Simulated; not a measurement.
Ni₂Ge (space group P6_3/mmc)

```xyz
6
Lattice="3.9789 0.0000 0.0000 -1.9894 3.4458 0.0000 0.0000 0.0000 5.0358" Properties=species:S:1:pos:R:3 pbc="T T T"
Ni     1.9894     1.1486     1.2589
Ni     0.0000     2.2972     3.7768
Ni     0.0000     0.0000     0.0000
Ni     0.0000     0.0000     2.5179
Ge     1.9894     1.1486     3.7768
Ge     0.0000     2.2972     1.2589
```

Equation-of-state scan: isotropic scaling of the cell above, V₀ being its volume. Symmetry pins the atoms to their sites.

Level of theory: r2SCAN (plane waves to 500 eV, PAW, scalar-relativistic). k mesh 14×14×9 (Γ-centred), Fermi-Dirac smearing 0.05 eV. Energies are smeared free energies. Stress and pressure are positive under compression. With the shape held, the modulus is that of even scaling; a crystal free to change shape is softer. Ni2Ge is run without spin polarisation. Ni2Ge was relaxed with its symmetry unable to fall. This structure of Ni2Ge comes from the Materials Project and wasn't matched to a measured cell, so whether it has been observed is unchecked. ΔE is measured from the relaxed starting cell. The last digit holds for this mesh only.

```csv
V (Å³/atom),ΔE (meV/atom)
10.817,28.9
10.955,18.0
11.093,9.9
11.231,4.3
11.369,1.0
11.507,0.0
11.645,1.0
11.783,3.9
11.921,8.6
12.060,withheld
12.198,22.9
```

Task: Fit a third-order Birch-Murnaghan form (E₀, V₀, B₀, B₀′ free) to the given rows and predict ΔE at V = 12.060.

Result: Least squares on the 10 given rows: ΔE = E₀ + (9V₀B₀/16)·y²·[2 + (B₀′ − 4)y], y = (V₀/V)^(2/3) − 1, with V₀ = 11.507 Å³/atom, B₀ = 198.3 GPa (160.2 GPa = 1 eV/Å³; the term in eV is multiplied by 1000), B₀′ = 4.91, E₀ = -0.01 meV/atom; root-mean-square residual 0.02 meV/atom. At 12.060 the fit gives 15.0 meV/atom; the calculation gives 15.0 meV/atom, the same to the digits shown. For the pressure the fit gives -8.3 GPa against the computed -8.3 GPa.

(Under strain, the slope of the energy per volume gives the stress and its curvature an elastic modulus.)
